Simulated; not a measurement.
**Two-dimensional Ti2NOSe, first-principles data**

Ti2NOSe:
```
CELL_PARAMETERS angstrom
      3.09250     0.00000     0.00000
     -1.54625     2.67818     0.00000
      0.00000     0.00000    36.00000
ATOMIC_POSITIONS crystal
  O  0.00000 0.00000 0.43019
  Ti 0.33333 0.66667 0.45447
  N  0.66667 0.33333 0.48917
  Ti 0.00000 0.00000 0.52123
  Se 0.33333 0.66667 0.56981
```
The layer is periodic in x and y and isolated along z.

Method: the unnamed program at the r²SCAN+D4 level (PAW). Lattice and atoms are relaxed at this level; other levels are named.

**Structure**

```
Quantity                                    Result
-------------------------------------  -----------
In-plane lattice                       a = 3.092 Å
Distance between the outermost nuclei       5.03 Å
```

**Electronic structure**

```
Item                                                                                          Value
-----------------------------------------  --------------------------------------------------------
Electronic character                                                                       metallic
Work function                              5.03 from the upper, 5.54 eV from the lower vacuum level
Step of the vacuum level across the layer                                                   0.50 eV
Gap with spin–orbit coupling                                                                   none
```

Space group P3m1 (Janus MXene-type). The layer was typed in or built on a layer type; whether it exists free-standing was not checked. Symmetry was held in the r²SCAN+D4 relaxation; its stability against distortions is not shown here. The workflow began spin-polarised and lost its moments. The compound may be a true metal, but semilocal functionals without U, or a wrong spin order, can also close a gap. Scalar-relativistic: spin–orbit coupling is off unless named, which matters more the heavier the elements.

Potentials: the later of the program's two PAW sets.
